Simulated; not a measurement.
An input:

Input:
```yaml
crystal:
  lattice:
    - [3.1033765877, 0.0, 0.0]
    - [-1.5516882938, 2.6876029624, 0.0]
    - [0.0, 0.0, 10.0492441508]
  atoms:
    - { symbol: Al, position: [0.0, 0.0, 0.0014571577] }
    - { symbol: Al, position: [0.0, 0.0, 0.5014571577] }
    - { symbol: Al, position: [0.6666666667, 0.3333333333, 0.7503558786] }
    - { symbol: Al, position: [0.3333333333, 0.6666666667, 0.2503558786] }
    - { symbol: N, position: [0.0, 0.0, 0.8119151465] }
    - { symbol: N, position: [0.0, 0.0, 0.3119151465] }
    - { symbol: N, position: [0.6666666667, 0.3333333333, 0.5619018172] }
    - { symbol: N, position: [0.3333333333, 0.6666666667, 0.0619018172] }
kpoints:
  mp_grid: { grid: [10, 10, 3] }
basis: { xc_grid: 2 }
hamiltonian:
  xc: pbesol
  pseudopotentials: { kind: paw }
scf:
  occupations: { method: gaussian, width: 0.01 }
relax:
  f_tol: 0.002
  max_steps: 60
  cell: { stress_tol: 0.03 }
output: { eigenvalues: true }
```

Problem. How many symmetry operations and irreducible k-points will the run report?

Solution. 12 operations, 28 of 300 k-points.

Problem. With a cutoff of 420 eV, how many plane waves at Γ?

Solution. 1653.

It took very roughly 10 core-seconds on shared server cores.

Space group P6_3mc. A made-up cell: these elements were put on the sites of a structure type. Its sites differ from those of the usual phase in this space group: another stacking or structure type. The PBEsol relaxation kept the symmetry of its start; whether a distortion lowers the energy is not shown.

Potentials: the later of the program's two PAW sets.

The program is a plane-wave DFT code.
